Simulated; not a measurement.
Be2C:
```
CELL_PARAMETERS angstrom
      0.00000     2.16050     2.16050
      2.16050     0.00000     2.16050
      2.16050     2.16050     0.00000
ATOMIC_POSITIONS crystal
  Be 0.75000 0.75000 0.75000
  Be 0.25000 0.25000 0.25000
  C  0.00000 0.00000 0.00000
```

Relaxed with r²SCAN. Special points in fractions of this cell's reciprocal vectors: Γ (0.000, 0.000, 0.000); X (0.500, 0.000, 0.500); U (0.625, 0.250, 0.625); K (0.375, 0.375, 0.750); L (0.500, 0.500, 0.500); W (0.500, 0.250, 0.750).

Problem. List the band energies nearest the valence-band maximum at these points for r²SCAN in a plane-wave PAW code.

Solution. In eV from the valence-band maximum; about four levels below and three above (degenerate sets whole), none deeper than 8.9 eV; … stands for higher levels left out; points with the same levels are listed once.

| k | below | above |
|---|---|---|
| Γ | 0.00 0.00 0.00 | 4.65 4.65 4.65 |
| X | -7.15 -4.92 -4.92 | 1.53 6.21 … |
| U | -7.11 -6.62 -4.15 | 3.74 8.98 12.56 |
| L | -1.91 -1.91 | 5.56 5.56 7.62 |
| W | -6.44 -6.20 -6.20 | 6.30 8.88 … |

Space group Fm-3m (fluorite or antifluorite type). The r²SCAN relaxation kept the symmetry of its start; phonons on a q-mesh show no instability.

Potentials: the later of the program's two PAW sets.
